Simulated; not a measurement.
NbNO in space group I4_1md (No. 109; Nb on 4a, N on 4a, O on 4a) at seven volumes, PBEsol (plane waves, PAW), shape and atoms relaxed at each. One row is withheld.

| V (Å³/atom) | P (GPa) | gap on the k-mesh (eV) |
|---|---|---|
| 11.841 | ? | ? |
| 12.231 | 11.86 | 0.94 |
| 12.622 | 5.64 | 0.99 |
| 13.012 | 0.00 | 1.04 |
| 13.403 | -5.02 | 1.09 |
| 13.793 | -9.38 | 1.12 |
| 14.183 | -13.10 | 1.15 |

### Question
Fit the shown pressures and predict the withheld one.

### Answer
Third-order Birch–Murnaghan: P = (3/2)B₀(x^(7/2) − x^(5/2))[1 + (3/4)(B′ − 4)(x − 1)] with x = (V₀/V)^(2/3). Least squares on the six rows gives V₀ = 13.010 Å³/atom, B₀ = 175.0 GPa, B′ = 3.16. At V = 11.841, x = 1.0648 and P = 19.08 GPa. The run itself gave 18.68 GPa.

### Question
Do the same for the gap.

### Answer
A parabola in y = ln(V/V₀) gives E_g = 1.04 + (1.5)y + (-3)y² eV; at y = -0.0942 that is 0.87 eV. The run gave 0.79 eV, so one smooth curve does not hold; the edges may move to other bands or points.

The first step of the workflow began from a Materials Project structure, measured or hypothetical; the Crystallography Open Database copy checked does not list it. COD files the formula under space group No. 14. Its standing as an ambient phase is unchecked. Symmetry was held in the PBEsol relaxation; whether a distortion lowers the energy is not shown. No spin polarisation was allowed. Scalar-relativistic: spin–orbit coupling is off unless named, which matters more the heavier the elements.

Potentials: the later of the program's two PAW sets.
